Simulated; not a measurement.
The relaxed structure here is a generated cell of AlN: the first start was made by placing the elements on the sites of a structure type, and the end was not matched to a known phase here, so it may be hypothetical. Known forms of AlN include space group No. 186, 216.

The end point of a relaxation of AlN. Space group Pm-3m (No. 221), CsCl type. The numbers are results of PBE (plane waves to 420 eV, PAW, scalar-relativistic), not measurements.

```xyz
2
Lattice="2.6141 0.0000 0.0000 0.0000 2.6141 0.0000 0.0000 0.0000 2.6141" Properties=species:S:1:pos:R:3 pbc="T T T"
N      1.3070     1.3070     1.3070
Al     0.0000     0.0000     0.0000
```

Volume per atom: 8.93 Å³
Band gap: zero (metallic)
Density of states at the Fermi level: about 0.26 states/eV/atom (0.05 eV Fermi–Dirac broadening, 18×18×18 k-mesh)
Shortest distances: Al–N 2.26 Å; N–N 2.61 Å; Al–Al 2.61 Å
k-mesh: 18×18×18

No spin polarisation in the result.

The run could not lose the symmetry of its start, so the end can be a saddle point.
